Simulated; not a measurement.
WO$_{3}$ (ReO3 type, space group No. 221) at seven volumes, PBEsol in a plane-wave PAW code, scaled uniformly. One row is withheld.

| V (Å³/atom) | P (GPa) |
|---|---|
| 12.480 | 28.80 |
| 12.891 | 17.59 |
| 13.303 | 8.07 |
| 13.714 | 0.00 |
| 14.125 | ? |
| 14.537 | -12.65 |
| 14.948 | -17.55 |

Question: Fit the shown pressures and predict the withheld one.

Answer: P = (3/2)B₀(x^(7/2) − x^(5/2))[1 + (3/4)(B′ − 4)(x − 1)] with x = (V₀/V)^(2/3). Least squares on the six rows gives V₀ = 13.715 Å³/atom, B₀ = 247 GPa, B′ = 4.48. At V = 14.125, x = 0.9806 and P = -6.81 GPa. The run itself gave -6.84 GPa.

Space group Pm-3m (ReO3 type). The workflow started from a Materials Project entry (that database holds measured and hypothetical structures alike); the Crystallography Open Database copy checked does not list it. COD files the formula under space group No. 2, 14, 62, 129, 130, 191, so this cell is another polymorph or a model. Its standing as an ambient phase is unchecked. Symmetry was held in the PBEsol relaxation. At this level the phase is dynamically unstable (imaginary phonons). The run is not spin-polarised. No Hubbard U is applied. Spin–orbit coupling is left out wherever it is not named.

Potentials: the earlier of the program's two PAW sets. The files were generated under PBE; for other functionals the program regenerates the frozen cores, and for LDA and PBEsol the local potential too.
